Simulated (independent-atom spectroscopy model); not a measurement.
# Ion backscattering of KBP₂PbO₈

Material: KBP₂PbO₈, density 3.935 g/cm³ (from a DFT-relaxed cell). Simulated ion backscattering from a thin film (Rutherford cross sections with L'Ecuyer screening, mean atomic weights, no energy loss or resonances); ideal resolution, and atoms about as light as the ion give no peak.

Conditions: 3 MeV ⁷Li ions, scattering angle 170°.

| energy (keV) | assignment | relative intensity | kinematic factor | cross section (b/sr) |
| --- | --- | --- | --- | --- |
| 139 | B | 0.13 | 0.0462 | 0.0112 |
| 463 | O | 5.1 | 0.1544 | 0.0552 |
| 1201 | P | 6.1 | 0.4005 | 0.266 |
| 1460 | K | 5.1 | 0.4867 | 0.444 |
| 2623 | Pb | 100.0 | 0.8742 | 8.67 |
